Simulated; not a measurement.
A starting guess for KF:

```xyz
2
Lattice="0.0000 2.6735 2.6735 2.6735 0.0000 2.6735 2.6735 2.6735 0.0000" Properties=species:S:1:pos:R:3 pbc="T T T"
K      0.0000     0.0000     0.0000
F      2.6735     2.6735     2.6735
```

What pressure does plane-wave PAW PBEsol find here?

-0.7 GPa.

Cell and atoms are relaxed under the start's symmetry. What changes?

The volume shrinks by 2.1 % and the energy changes by -1 meV/atom; space group Fm-3m. Structure at the end of this first relaxation, on an 8×8×8 k-mesh:
```xyz
2
Lattice="0.0000 2.6543 2.6543 2.6543 0.0000 2.6543 2.6543 2.6543 0.0000" Properties=species:S:1:pos:R:3 pbc="T T T"
K      0.0000     0.0000     0.0000
F      2.6543     2.6543     2.6543
```

The cell was relaxed with PBEsol under the symmetry of its start.

Potentials: the later of the program's two PAW sets.
